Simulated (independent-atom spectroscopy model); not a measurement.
# Electron backscattering and penetration of Cu₃Pd

Material: Cu₃Pd, density 9.565 g/cm³ (from a cell in the Crystallography Open Database). Simulated by single-scattering Monte Carlo in a thick homogeneous target (6000 tracks per energy, so values carry statistical noise): Dirac partial-wave elastic cross sections of free atoms and continuous slowing down by the Joy-Luo formula, without straggling or secondary electrons. Tracks are followed down to 3 % of the beam energy or 100 eV, whichever is larger.

Input settings:

```yaml
task: "sem"
elements: ["Cu", "Pd"]
counts: [3, 1]
density: 9.565   # g/cm^3
beam_energy: [2, 7, 15]   # keV
tilt: 70   # deg
```

Beam tilt 70° from the normal.

```tsv
beam (keV)	backscatter coefficient	mean exit energy / beam energy	depth holding 99 % of tracks (nm)	median deposition depth (nm)	radius holding 90 % of exits (nm)
2	0.58	0.76	24	4.7	15
7	0.60	0.81	150	36	93
15	0.60	0.83	520	130	310
```

Run: 0.35 s of CPU time on 1 thread of Intel(R) Xeon(R) Processor @ 2.60GHz (shared host), peak memory 0.87 GiB.
